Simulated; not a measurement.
CoP3 (space group Im-3)

```yaml
crystal:
  lattice:
    - [-3.81990, 3.81990, 3.81990]
    - [3.81990, -3.81990, 3.81990]
    - [3.81990, 3.81990, -3.81990]
  atoms:
    - { symbol: Co, position: [0.00000, 0.00000, 0.50000] }
    - { symbol: Co, position: [0.50000, 0.50000, 0.50000] }
    - { symbol: Co, position: [0.00000, 0.50000, 0.00000] }
    - { symbol: Co, position: [0.50000, 0.00000, 0.00000] }
    - { symbol: P, position: [0.85285, 0.65276, 0.50561] }
    - { symbol: P, position: [0.14715, 0.34724, 0.49439] }
    - { symbol: P, position: [0.14715, 0.65276, 0.79990] }
    - { symbol: P, position: [0.85285, 0.34724, 0.20010] }
    - { symbol: P, position: [0.50561, 0.85285, 0.65276] }
    - { symbol: P, position: [0.49439, 0.14715, 0.34724] }
    - { symbol: P, position: [0.79990, 0.14715, 0.65276] }
    - { symbol: P, position: [0.20010, 0.85285, 0.34724] }
    - { symbol: P, position: [0.65276, 0.50561, 0.85285] }
    - { symbol: P, position: [0.34724, 0.49439, 0.14715] }
    - { symbol: P, position: [0.65276, 0.79990, 0.14715] }
    - { symbol: P, position: [0.34724, 0.20010, 0.85285] }
```

The slice is a {211} plane (indices of the conventional cell) through the point (0.494, 0.147, 0.347) (fractional), spanned by u = [111] and v = [1 0 -1] in vectors of this cell: u (6.62 Å) and v (10.80 Å, at 90° to u). It covers one period; positions are fractions (u, v).

Method: PBEsol (plane waves to 420 eV, PAW, scalar-relativistic). k mesh 5×5×5. These are valence fields of a PAW run, semicore shells included where kept as valence: close to a nucleus they are smooth pseudo fields. At this level the bands of CoP3 touch or barely overlap; measurements give the solid a gap. CoP3 is run without spin polarisation. CoP3 was relaxed with its symmetry unable to fall.

Three fields on this plane, each scaled to ten steps between its own extremes (0 low, 9 high; the total valence density on a logarithmic scale, the potential cut 8 eV below its top; x marks points blanked near nuclei; v = 0 in the bottom row):

Map A
```
|xxx743233454321247xx|
|xx86545555433224579x|
|7655578x875433456788|
|43346xxxx96433567776|
|21247xxxxx7433578864|
|21258xxxxx7423578864|
|33468xxxxx6433578875|
|556789xx87654468xx97|
|778888766666668xxxxx|
|89xx87655566679xxxxx|
|88xx87655566679xxxxx|
|778888877665567xxxx9|
|556789xxx76444579986|
|33468xxxxx6423456665|
|2125xxxxxx6422245554|
|21258xxxxx6422344543|
|10146xxxx86555555432|
|00124678766678876431|
|001234445568xxxx7420|
|012333223469xxxx8520|
|24555432246xxxxxx521|
|467x87543357xxxx8643|
|7xxxx97533357xx98765|
|8xxxx98643345789xx97|
|89xxx8755445568xxxxx|
|888876556677779xxxxx|
|765544457xxxx99xxxxx|
|754322358xxxxx9xxxx9|
|875321358xxxxx879999|
|xx7521247xxxxx65689x|
|xxx7421358xx864357xx|
|xxx742124566542247xx|
```

Map B
```
|xxx068888877899860xx|
|xx03665457889986420x|
|0036400x026898520110|
|66760xxxx04897300025|
|88850xxxxx1787300026|
|88850xxxxx0788510047|
|88750xxxxx3788631147|
|653210xx00457750xx03|
|210001223323450xxxxx|
|00xx00465310340xxxxx|
|00xx00455411340xxxxx|
|410000001344552xxxx0|
|763200xxx04677620005|
|88740xxxxx3788875567|
|8984xxxxxx1789886557|
|89850xxxxx2788876446|
|89971xxxx04666565556|
|99986200045400004668|
|999987666650xxxx0589|
|998888888740xxxx0489|
|85324678873xxxxxx489|
|500x02567740xxxx0588|
|2xxxx02467620xx00466|
|0xxxx01356664200xx02|
|00xxx0245555550xxxxx|
|100002554100020xxxxx|
|254346651xxxx00xxxxx|
|366677640xxxxx0xxxx0|
|003677740xxxxx120000|
|xx0378750xxxxx47620x|
|xxx0688740xx017870xx|
|xxx068987532478860xx|
```

Map C
```
|xxx620001234310137xx|
|xx75223444322223589x|
|7643367x875323457888|
|21126xxxx97323667765|
|00037xxxxx7313678862|
|00048xxxxx6201589862|
|11258xxxxx5201455432|
|345799xx77532221xx11|
|477787645554541xxxxx|
|49xx75312345641xxxxx|
|49xx76322445541xxxxx|
|477788755543331xxxx1|
|345799xxx74212211112|
|21258xxxxx5100123443|
|1014xxxxxx6100014664|
|10148xxxxx6200013554|
|11147xxxx85333334443|
|11125677754578776421|
|011112232248xxxx7410|
|013310000259xxxx7410|
|24664210015xxxxxx510|
|577x86421137xxxx9622|
|8xxxx97411136xx96324|
|8xxxx97421013662xx13|
|69xxx8632222331xxxxx|
|387665223566751xxxxx|
|244321125xxxx82xxxxx|
|442100137xxxxx5xxxx1|
|873100147xxxxx721137|
|xx6300036xxxxx63369x|
|xxx6200147xx863148xx|
|xxx730001477630037xx|
```

**Question.** Assign the maps to these fields: electron localisation function (ELF); valence electron density; electrostatic potential energy of an electron, from the cell's mean.

**Answer.** A is the valence electron density; B is the electrostatic potential energy of an electron, from the cell's mean; C is the electron localisation function (ELF).
